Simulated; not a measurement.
**Is this InBiSe₄ stable against decomposition?**

These are results of DFT PBE, scalar-relativistic, plane waves, PAW, not measurements. All cells share a 420 eV cutoff and Γ-centred k meshes spaced about 0.3 Å⁻¹ or finer (0.25 for metals, 2π included). No spin polarisation.

Energies over the elements count from the elements' standard structures at the same level, with no fitted energy shifts.

All energies are static (0 K, no zero-point motion). Weakly bound directions are ill-defined at this level, which has no dispersion term (Bi2Se3 R-3m). Spin–orbit coupling, which can matter for Bi, is left out. The reference form of Se is held partly by dispersion forces, which this level lacks.

The competitors are the elements and 19 reference phases of this chemical system (from databases or known types, among them Bi2Se, Bi2Se3, Bi3Se4, Bi4Se3, Bi8Se9, BiSe, BiSe2, In2Bi), relaxed at the same level; some compounds that the part of the Crystallography Open Database at hand lists (In9Se14) aren't among them, so the margin is a lower bound.

The candidate was reached from: a cell proposed by chemical analogy.

```
In Bi Se
1.0
     5.82169    0.00000    0.00000
     0.00000    4.28212    0.00000
    -2.22344    0.00000    7.21224
In Bi Se
1 1 4
Direct
  0.00000 0.00000 0.00000
  0.00000 0.50000 0.50000
  0.75214 0.00000 0.64508
  0.24786 0.00000 0.35492
  0.28865 0.50000 0.91343
  0.71135 0.50000 0.08657
```

The lowest competing mixture at this composition:

```csv
phase,space group,source,share of atoms,ΔE_f (eV/atom)
Se,-,element,0.1667,0.000
Bi2Se3,R-3m (No. 166),Materials Project,0.4167,-0.392
In2Se3,P6_1 (No. 169),Materials Project,0.4167,-0.531
```

Question: What are the hull's energy here, the candidate's formation energy and its margin?

Answer: The hull lies at -0.385 eV/atom, the weighted sum of the last column. The candidate has -0.260 eV/atom, which is at least 125 meV/atom above it. The candidate matches no cell in the subsets of the Crystallography Open Database and the Materials Project at hand. Phonons aren't part of this comparison. It holds Se–Se pairs (shortest 2.42 Å).
